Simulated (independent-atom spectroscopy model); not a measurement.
Calculated thin-foil intensities (RBEB ionisation, xraylib yields and rates) for an ideal detector. Only a fixed set of main lines is modelled (Kα, Kβ; from Sc Lℓ, Lη, Lα, Lβ1-4,6,15, Lγ1-3; from Gd Mα and Mβ, which are rough), and Siegbahn partners within 80 eV are merged at their weighted mean. Lines under 0.5 % are left out. Conditions: 300 keV beam, spectrum up to 10 keV.

Q: Every element of the compound shows at least one peak. Which elements are present, and in what ratio?

```
energy (keV)  relative intensity
       2.347               100.0
       2.444                51.8
       2.634                 2.4
       2.806                0.71
       2.984                63.1
       3.151                24.0
       3.223                 5.9
       3.348                 5.8
       3.520                 2.2
       3.747                 1.1
       4.633                 2.4
       5.146                0.72
       5.228                60.0
       5.722                26.4
       5.723                 4.0
       5.829                 5.9
       5.893                0.55
       6.090                 9.9
       6.604                 4.5
       6.894                 2.4
       9.184                 3.5
```

In this model the signal per atom, relative to the largest, is 1.00 for the peak at 2.347, 0.631 for the peak at 2.984, 0.600 for the peak at 5.228.

A: NdAgPb. Assignments: 2.347 Pb Mα1,2, 2.444 Pb Mβ, 2.634 Ag Lℓ, 2.806 Ag Lη, 2.984 Ag Lα1,2, 3.151 Ag Lβ1, 3.223 Ag Lβ3,4, 3.348 Ag Lβ2,15, 3.520 Ag Lγ1, 3.747 Ag Lγ2,3, 4.633 Nd Lℓ, 5.146 Nd Lη, 5.228 Nd Lα1,2, 5.722 Nd Lβ1, 5.723 Nd Lβ4, 5.829 Nd Lβ3, 5.893 Nd Lβ6, 6.090 Nd Lβ2,15, 6.604 Nd Lγ1, 6.894 Nd Lγ2,3, 9.184 Pb Lℓ. Intensity over signal per atom gives Pb 100.0/1.00 ≈ 100, Ag 63.1/0.631 ≈ 100, Nd 60.0/0.600 ≈ 100, in the ratio 1 : 1 : 1.
